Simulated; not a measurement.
ZrS₂ (CdI2 type), relaxed with PBE (plane waves, PAW): a = 3.6855 Å, b = 3.6855 Å, c = 6.7628 Å, α = 90.00°, β = 90.00°, γ = 120.00°.

- gap (eV): 1.14
- ΔH_f (eV/atom): -1.57
- electron conductivity mass (mₑ): 0.69

### Question
The same phase is relaxed and computed with r²SCAN+D4 in the same code. What are the cell and these values now?

### Answer
a = b = 3.680 Å, c = 5.933 Å, α = β = 90.00°, γ = 120.00°.

* **gap (eV)**: 1.26
* **ΔH_f (eV/atom)**: -1.81
* **electron conductivity mass (mₑ)**: 0.68

Relaxed far from the usual cell of the phase: ZrS2, CdI2 type with PBE. Weakly bound layers, chains or molecules computed without a dispersion correction, so cells and soft constants are ill determined: ZrS2, CdI2 type with PBE. All cells were relaxed under the symmetry of their starts (and spin orders); stability against distortions was not tested throughout. Rows with no word on spin ran without spin polarisation. Spin–orbit coupling is left out wherever it is not named.

Potentials: the later of the program's two PAW sets.

The program is a plane-wave DFT code.

Formation energies count from the lowest solids of the elements computed at the same level, not from gases.
